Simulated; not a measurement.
Crystals of one structure type (diamond), relaxed and computed with an electronic-structure code at the PBE level (PAW).

| crystal | a (Å) | gap (eV) |
|---|---|---|
| C | 3.572 | 4.13 |
| Si | 5.470 | 0.61 |
| Ge | … | … |
| Sn | 6.656 | none |

Problem. Fill in the missing entries.

Solution. 
- Ge, a (Å): 5.761
- Ge, gap (eV): none

Not the usual ambient phase: Sn, diamond. All cells were relaxed under the symmetry of their starts (and spin orders); stability against distortions was not tested throughout. Spin–orbit coupling is left out wherever it is not named.

Potentials: the later of the program's two PAW sets.
